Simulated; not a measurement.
Name crystals whose computed values (the unnamed program at the LDA level (PAW)) fall in these windows: Θ_D (K) 190 to 240; B₀ by P(V) fit (GPa) 46 to 66; G_Hill (GPa) 33 to 44.



| crystal | Θ_D (K) | B₀ by P(V) fit (GPa) | G_Hill (GPa) |
|---|---|---|---|
| Ce, fcc (Cu type) | 221 | 56.6 | 36.8 |
| Lu, hcp (Mg type) | 203 | 54.8 | 37.1 |
Others may fit too.

Caveat: open 4f shells can settle in a state that is not the lowest. Relaxed far from the usual cell of the phase: Ce, fcc (Cu type). Began spin-polarised and lost the moments: Ce, fcc (Cu type). All cells were relaxed under the symmetry of their starts (and spin orders); stability against distortions was not tested throughout. No Hubbard U is applied. Scalar-relativistic: spin–orbit coupling is off unless named, which matters more the heavier the elements.

Potentials: the later of the program's two PAW sets.
